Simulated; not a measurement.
Data:

MnF$_{2}$:
```yaml
crystal:
  lattice:
    - [4.91543, 0.00000, 0.00000]
    - [0.00000, 5.79906, 0.00000]
    - [0.00000, 0.00000, 5.31787]
  atoms:
    - { symbol: Mn, position: [0.50000, 0.16869, 0.75000] }
    - { symbol: Mn, position: [0.50000, 0.83131, 0.25000] }
    - { symbol: Mn, position: [0.00000, 0.33131, 0.25000] }
    - { symbol: Mn, position: [0.00000, 0.66869, 0.75000] }
    - { symbol: F, position: [0.72778, 0.11016, 0.08106] }
    - { symbol: F, position: [0.27222, 0.88984, 0.91894] }
    - { symbol: F, position: [0.77222, 0.38984, 0.58106] }
    - { symbol: F, position: [0.22778, 0.61016, 0.41894] }
    - { symbol: F, position: [0.22778, 0.38984, 0.91894] }
    - { symbol: F, position: [0.77222, 0.61016, 0.08106] }
    - { symbol: F, position: [0.27222, 0.11016, 0.41894] }
    - { symbol: F, position: [0.72778, 0.88984, 0.58106] }
```

This is the PBEsol-relaxed structure. The run started spin-polarised and ended antiferromagnetic, with the first two Mn opposite to the other two. x, y and z are the axes in which the lattice vectors are written.

Problem. All from plane-wave PAW PBEsol, unless another level is named. Predict the smallest direct gap on the standard path.

Solution. 2.21 eV.

Problem. Give the hole effective mass.

Solution. 2.5, 5.6, 7.3 mₑ (principal values).

Problem. Predict the band gap.

Solution. 2.06 eV (indirect).

Problem. Next, the weight of the valence-edge state by species (Voronoi cells)?

Solution. Mn 77 %, F 23 %.

Problem. Next, the conduction-band minimum?

Solution. at Γ.

Problem. And the valence-band maximum?

Solution. off the standard path, at k = (0.292, -0.500, 0.240).

Space group Pbcn. The workflow started from a Materials Project entry (that database holds measured and hypothetical structures alike); the Crystallography Open Database copy checked does not list it. COD files the formula under space group No. 136, so this cell is another polymorph or a model. Its standing as an ambient phase is unchecked. The cell was relaxed with PBEsol under the symmetry of its start, as lowered by the spin order; its stability against distortions is not shown here. Spin order of the final state: antiferromagnetic, chosen from 4 collinear starts compared on coarse meshes (ties went to the first, and starts can fall back to one state), not a proven ground state. No Hubbard U is applied. Point labels and valley counts follow the cell and symmetry of the run, lower than the named group.

Potentials: the later of the program's two PAW sets.
